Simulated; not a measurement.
Cu Kα1 powder pattern (kinematic, no thermal factors).
```
2θ (°)  relative intensity
 40.04                 100
 46.27                  33
 47.18                  15
 67.50                  10
 68.22                  20
 81.48                  24
 82.82                  12
 86.43                  11
```

The pattern is computed from a structure relaxed with DFT PBE, scalar-relativistic, plane waves, PAW. No spin polarisation. Its elements are Mo, Ru.

Give the structure.

MoRu.
Space group P4/mmm (No. 123). a = 2.773 Å, b = 2.773 Å, c = 3.850 Å, α = 90.00°, β = 90.00°, γ = 90.00°
```tsv
atom	site	symmetry	x	y	z
Mo	1c	4/mmm	0.5000	0.5000	0.0000
Ru	1b	4/mmm	0.0000	0.0000	0.5000
```

A pattern alone doesn't exclude other cells with like lines; this is the one computed.

The structure comes from a generated guess; another structure or a mixture of phases may lie lower.

Wall times with 2 atoms in the input, where recorded: PBE single point, 48 s; PBE cell relaxation, 1.8 min. They ran on one thread of Arm Neoverse V1. Each time covers all that its run computed. The hosts were shared, so the times are rough. The program was a development build.
